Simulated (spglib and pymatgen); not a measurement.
Space group P6₃/mmc (No. 194); a = b = 3.103 Å, c = 7.570 Å, α = β = 90.00°, γ = 120.00°

```csv
atom,site,symmetry,x,y,z
Li,2a,-3m.,0.0000,0.0000,0.0000
Li,2c,-6m2,0.3333,0.6667,0.2500
O,4f,3m.,0.6667,0.3333,0.1486
```

**Question.** List all atoms of the conventional cell.

**Answer.** 8 atoms, in fractional coordinates:

```
atom       x       y       z
----  ------  ------  ------
Li    0.0000  0.0000  0.0000
Li    0.0000  0.0000  0.5000
Li    0.3333  0.6667  0.2500
Li    0.6667  0.3333  0.7500
O     0.3333  0.6667  0.6486
O     0.3333  0.6667  0.8514
O     0.6667  0.3333  0.1486
O     0.6667  0.3333  0.3514
```

Structure: Materials Project mp-841, relaxed with DFT. Analysis: spglib and pymatgen, 0.01 Å.
